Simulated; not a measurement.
Unnamed-code input:

Unnamed-code input:
```yaml
crystal:
  lattice:
    - [3.1832788898, 0.0, 0.0]
    - [-1.5916394449, 2.7568003859, 0.0]
    - [0.0, 0.0, 5.1837949309]
  atoms:
    - { symbol: Ga, position: [0.6666666667, 0.3333333333, 0.4991047563] }
    - { symbol: Ga, position: [0.3333333333, 0.6666666667, 0.9991047563] }
    - { symbol: N, position: [0.6666666667, 0.3333333333, 0.8758952437] }
    - { symbol: N, position: [0.3333333333, 0.6666666667, 0.3758952437] }
kpoints:
  mp_grid: { grid: [10, 10, 6] }
  band_path:
    path:
      - [[0.0, 0.0, 0.0], [0.5, 0.0, 0.0], [0.3333333333, 0.3333333333, 0.0], [0.0, 0.0, 0.0], [0.0, 0.0, 0.5], [0.5, 0.0, 0.5], [0.3333333333, 0.3333333333, 0.5], [0.0, 0.0, 0.5]]  # Γ-M-K-Γ-A-L-H-A
      - [[0.5, 0.0, 0.5], [0.5, 0.0, 0.0]]  # L-M
      - [[0.3333333333, 0.3333333333, 0.5], [0.3333333333, 0.3333333333, 0.0]]  # H-K
      - [VBM, CBM]
    npoints: 12
hamiltonian:
  xc: r2scan
  pseudopotentials: { paw: { folder: ./paw }, kind: paw }
scf:
  n_extra_bands: 8
  convergence: { dr2_threshold: 0.0000000001 }
  occupations: { method: fixed }
checkpoint: { write: static.run }
output:
  forces: true
  stress: true
  eigenvalues: true
  cutoff_correction: 700 eV
  dos:
    e_range: [-15.0, 12.0]
    de: 0.05
    nscf_kmesh: { grid: [15, 15, 8] }
    projected: { site_lists: { cell: [Ga, N] } }
```

Output (shortened):

```
Pseudopotentials: kind: paw
Pseudopotential: Ga, paw, valence charge 13
Pseudopotential: N, paw, valence charge 5
Functional definition: r2SCAN
Crystal: 4 atoms, lattice volume = 45.491 Å³
Basis set: ecut = 500 eV, 1129 PW (Γ), exchange–correlation on 96×96×160 points (64 copies of the dense FFT grid, shifted against one another)
Bands: 26, of which v1, the nominal top of the filled ones, is band 18 counted from 1 (17 counted from 0)
Symmetry: 12 space group operations
Space group: P63mc (ITA 186), of the structure as read, at distance tolerance 3.6e-5 Å
k-points: 56 of 600 (time reversal used)
PAW frozen core: Ga, regenerated for the run's functional
PAW frozen core: N, regenerated for the run's functional
Initial density: superposition of atomic densities (chi_scale 0.1, normalization cell, long waves kept (reshape's long-wave potential 0.00 eV rms))
Initial wavefunctions: pseudopotential atomic-orbital guess
Eigensolver: davidson
Functional: x = r2scan, c = r2scan; τ floored in thin density (d = 2e-4 eV/Å³)
SCF iter   1: F=—  HF=-8353.742398 eV  |F-HF|=—  |Δ(HF+E_count)|=         —  Δρ=1.16e-1  dr2=4.96e0  dr2_τ=5.78e-1  ethr=3.10e-3  ⟨swp⟩=4.0  Hψ=4936  notcnv=0  defer=198
all-band conjugate gradients solve this SCF's bands
preconditioner: auto → Resta (q_TF=auto, 2.624 Å⁻¹)
SCF iter   2: F=—  HF=-8352.701064 eV  |F-HF|=—  |Δ(HF+E_count)|=    1.04e0  Δρ=5.11e-2  dr2=6.31e-1  dr2_τ=7.91e-2  ethr=3.10e-3  ⟨swp⟩=2.0  Hψ=3114  notcnv=0  defer=249
SCF iter   3: F=—  HF=-8352.785041 eV  |F-HF|=—  |Δ(HF+E_count)|=   8.40e-2  Δρ=1.81e-2  dr2=1.10e-1  dr2_τ=7.91e-3  ethr=1.75e-3  ⟨swp⟩=2.0  Hψ=1425  notcnv=0  defer=332
SCF iter   4: F=—  HF=-8352.779164 eV  |F-HF|=—  |Δ(HF+E_count)|=   5.88e-3  Δρ=3.23e-3  dr2=3.50e-3  dr2_τ=2.45e-4  ethr=3.06e-4  ⟨swp⟩=2.8  Hψ=2270  notcnv=0  defer=335
SCF iter   5: F=—  HF=-8352.781608 eV  |F-HF|=—  |Δ(HF+E_count)|=   2.44e-3  Δρ=2.47e-3  dr2=1.47e-3  dr2_τ=3.66e-5  ethr=9.72e-6  ⟨swp⟩=2.0  Hψ=2414  notcnv=0  defer=335
SCF iter   6: F=—  HF=-8352.780355 eV  |F-HF|=—  |Δ(HF+E_count)|=   1.25e-3  Δρ=3.72e-4  dr2=7.71e-5  dr2_τ=3.14e-6  ethr=4.09e-6  ⟨swp⟩=2.0  Hψ=2410  notcnv=0  defer=336
SCF iter   7: F=—  HF=-8352.780364 eV  |F-HF|=—  |Δ(HF+E_count)|=   9.01e-6  Δρ=1.17e-4  dr2=7.05e-6  dr2_τ=3.18e-7  ethr=2.14e-7  ⟨swp⟩=2.2  Hψ=2286  notcnv=0  defer=169
SCF iter   8: F=—  HF=-8352.780365 eV  |F-HF|=—  |Δ(HF+E_count)|=   1.00e-6  Δρ=1.70e-5  dr2=1.29e-7  dr2_τ=1.99e-9  ethr=1.96e-8  ⟨swp⟩=2.1  Hψ=1900  notcnv=0  defer=157
SCF iter  10: F=-8352.780365 eV  HF=-8352.780365 eV  |F-HF|=2.00e-11  |Δ(HF+E_count)|=   1.32e-9  Δρ=4.75e-7  dr2=9.55e-11  dr2_τ=2.35e-12  ethr=1.00e-12  ⟨swp⟩=8.0  Hψ=7646  notcnv=0
SCF 1 converged in 10 iterations: F = -8352.780365 eV  dr2 = 9.55e-11
NSCF: frozen V_eff on 28 k-points
NSCF: frozen V_eff on 28 k-points
NSCF: frozen V_eff on 22 k-points
NSCF: frozen V_eff on 3 k-points
NSCF: frozen V_eff on 3 k-points
NSCF: frozen V_eff on 3 k-points
NSCF: frozen V_eff on 3 k-points
NSCF: frozen V_eff on 3 k-points
NSCF: frozen V_eff on 124 k-points
NSCF: frozen V_eff on 135 k-points
SCF converged after 10 iterations
Free energy (F): -8352.780365 eV
Harris-Foulkes:  -8352.780365 eV  (|F-HF|=2.00e-11)
Internal energy: -8352.780365 eV  (E = F + TS)
E sigma→0 (E₀):  -8352.780365 eV
Estimated correction to a cutoff of 700 eV: -0.006884 eV
Fermi energy:    9.470450 eV
--- Per-component energies (eV) ---
  E_band       = -29.931936
  E_kinetic    = 481.168869
  E_local      = -2831.920169  (includes V_loc(G=0)·N_el)
  E_nonlocal   = -105.946323
  E_hartree    = 1798.200662
  E_xc         = -231.725103
  E_vxc        = -280.053212  (∫ρ·V_xc dr)
  E_paw        = -4283.182421  (= ΣΔE_a)
  E_vpaw       = -904.838622  (= ΣTr[D̂ρ^β])
  E_aug_tail   = 0.000047  (compensation charges beyond the density's cutoff)
  E_vtau       = 15.256097  (kinetic-family band-sum trace: ∫τ·v_τ [+ j·A + Jᵃ·Aᵃ] dr)
  E_ewald      = -3178.010667
  E_core_change = -1.365260  (= ΣΔE_core)
  E_smearing   =  0.000000  (= −TS)
  E_closure    = 0.000000  (closes the sum)
  Σ components = -8352.780365   (vs F -8352.780365, Δ=0.00e0)
  [band-id]    e_kinetic+e_local+e_nonlocal+2·e_hartree+e_vxc+e_vpaw+e_augmentation_tail+e_vtau = -29.931989   (vs E_band -29.931936, Δ=-5.35e-5)
--- Forces (eV/Å), atoms counted from 1 ---
  atom   1  Ga     0.00000000     0.00000000     0.00061365
  atom   2  Ga     0.00000000     0.00000000     0.00061365
  atom   3  N      0.00000000     0.00000000    -0.00062405
  atom   4  N      0.00000000     0.00000000    -0.00062405
  max |Σ_I F_I| component: 2.08e-5 eV/Å
--- Stress (GPa, compression-positive) ---
        0.006108       0.000000       0.000000
        0.000000       0.006108       0.000000
        0.000000       0.000000       0.003996
  P = ⅓ Tr σ = 0.0054 GPa (0.054 kbar)
  The stress holds the Pulay correction. Without it, at fixed plane waves, as pw.x and ABINIT print it: P = -0.1018 GPa
  The stress includes an estimate of the error left by incomplete SCF convergence (largest component 0.0001 GPa).
--- Band table (eV; the first three rows and the last of 56) ---
  k-point 0: bands = ["-7.3414", "-6.3578", "-4.4062", "-4.3909", "-4.3909", "-4.3237", "-4.3237", "-4.1119", "-4.1119", "-4.0141", "-4.0141", "-2.8805", "2.2835", "8.4028", "8.4028", "9.4345", "9.4704", "9.4704", "11.8220", "14.3050", "19.4449", "20.0754", "20.0754", "20.9610", "21.9796", "21.9796"]
  k-point 1: bands = ["-7.2607", "-6.3985", "-4.3889", "-4.3889", "-4.3821", "-4.3306", "-4.3306", "-4.1030", "-4.1030", "-4.0186", "-4.0186", "-3.1393", "2.7840", "8.4711", "8.4711", "8.6339", "9.3957", "9.3957", "12.4959", "14.3583", "19.2371", "20.1041", "20.1041", "20.3099", "21.7058", "21.7058"]
  k-point 2: bands = ["-7.0437", "-6.5329", "-4.3814", "-4.3814", "-4.3475", "-4.3475", "-4.2868", "-4.0809", "-4.0809", "-4.0323", "-4.0323", "-3.6449", "4.0039", "7.1554", "8.6599", "8.6599", "9.1939", "9.1939", "13.5387", "14.4361", "18.8084", "19.2399", "20.2496", "20.2496", "21.1313", "21.1313"]
  k-point 55: bands = ["-6.1741", "-6.1741", "-4.2627", "-4.2627", "-4.2369", "-4.2369", "-4.1035", "-4.1035", "-4.0591", "-4.0591", "-2.5196", "-2.5196", "3.2194", "3.2194", "5.3412", "5.3412", "7.9193", "7.9193", "16.2769", "16.2769", "17.6196", "17.6196", "19.2869", "19.2869", "23.6392", "23.6392"]
  band table: 26 of 26 bands, residual norms ≤ 1.0e-3 eV
```

Cost: roughly 70 core-seconds on shared cores.

Space group P6_3mc (wurtzite). The r²SCAN relaxation kept the symmetry of its start. Scalar-relativistic: spin–orbit coupling is off unless named, which matters more the heavier the elements.

Potentials: the earlier of the program's two PAW sets. The files were generated under PBE; for other functionals the program regenerates the frozen cores, and for LDA and PBEsol the local potential too.

The unnamed code is a plane-wave DFT program.
